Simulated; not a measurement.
A starting guess for CaO:

```yaml
crystal:
  lattice:
    - [2.50340, 1.44534, 2.83169]
    - [-2.50340, 1.44534, 2.83169]
    - [0.00000, -2.89068, 2.83169]
  atoms:
    - { symbol: Ca, position: [0.00000, 0.00000, 0.00000] }
    - { symbol: O, position: [0.50000, 0.50000, 0.50000] }
```

**Question.** What pressure does PBE (plane waves, PAW) find here?

**Answer.** -15.0 GPa.

**Question.** Cell and atoms are relaxed under the start's symmetry. What changes?

**Answer.** The volume shrinks by 54.2 % and the energy changes by -1975 meV/atom; space group Fm-3m (from R-3m). Structure at the end of this first relaxation, on a coarse k-mesh:
```yaml
crystal:
  lattice:
    - [1.70794, 0.98608, 2.78909]
    - [-1.70794, 0.98608, 2.78909]
    - [0.00000, -1.97216, 2.78909]
  atoms:
    - { symbol: Ca, position: [0.00000, 0.00000, 0.00000] }
    - { symbol: O, position: [0.50000, 0.50000, 0.50000] }
```

Symmetry was held in the PBE relaxation.

Potentials: the earlier of the program's two PAW sets.
